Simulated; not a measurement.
**CmHg (CsCl-type structure)**

The computed numbers are results of PBE, scalar-relativistic (collinear spin) in a plane-wave PAW code at 420 eV, 10×10×10 k-mesh, Gaussian smearing of 0.05 eV. The datasets are the program's generated set soft_2.

```cif
data_structure
_symmetry_space_group_name_H-M 'P 1'
_symmetry_Int_Tables_number 1
_cell_length_a 3.7796
_cell_length_b 3.7796
_cell_length_c 3.7796
_cell_angle_alpha 90.000
_cell_angle_beta 90.000
_cell_angle_gamma 90.000
_cell_volume 53.99
loop_
_atom_site_label
_atom_site_type_symbol
_atom_site_fract_x
_atom_site_fract_y
_atom_site_fract_z
_atom_site_occupancy
Cm1 Cm 0.00000 0.00000 0.00000 1
Hg1 Hg 0.50000 0.50000 0.50000 1
```

This is a trial structure made by placing the elements on a prototype's sites, so it needn't be the stable form.

The geometry is fixed. Moments are started on Cm in several ways. q is the propagation vector of an order in a doubled cell, in units of this cell's reciprocal vectors; doubled cells take an equivalent mesh or are counted from a ferromagnetic run in the same cell, unless said otherwise. Energies count from the first row, the state in which the cell was relaxed.

The starts:
- ferromagnetic
- no spin polarisation
- antiparallel, q = (0, 0, 1/2)
- antiparallel, q = (0, 1/2, 1/2)
- antiparallel, q = (1/2, 1/2, 1/2)

Question: Which start ends lowest?

Answer: Lowest: ferromagnetic.

```
                            start  largest typed moment (μB)  ΔE (meV/atom)  gap on the mesh (eV)  P (GPa)  final spin moments (μB)
                    ferromagnetic                       7.61            0.0                 metal      0.0                  Cm 6.91
             no spin polarisation                       0.00         2427.5                 metal     -4.2                     none
    antiparallel, q = (0, 0, 1/2)                       7.00            8.8                 metal      0.6           Cm 6.82, -6.82
  antiparallel, q = (0, 1/2, 1/2)                       7.00           18.5                 metal      0.7           Cm 6.83, -6.83
antiparallel, q = (1/2, 1/2, 1/2)                       7.00            7.4                 metal      1.0           Cm 6.77, -6.77
```

The program noted a lower state or an instability beside: antiparallel, q = (0, 0, 1/2); antiparallel, q = (0, 1/2, 1/2); antiparallel, q = (1/2, 1/2, 1/2). The lower rows of the table may be what it saw.

The row without spin polarisation prices the pairing of the open shell's electrons, not a magnetic ordering energy.

Only orders that fit these small cells were tried, so the real crystal's order may be another.

Without a U the 5f levels of Cm lie too near the Fermi level, so their share of the states there, and what hangs on it, is overstated. Spin–orbit coupling is left out. Site moments are of spin, integrated over atomic spheres.

The state of the open shells isn't shown to be the lowest.

Run times: 7 of the runs behind this (inputs of 2 to 4 atoms) took 3.6 to 36 s of wall time each (median 15 s), on 2 threads (processor not recorded). The program was a development build.
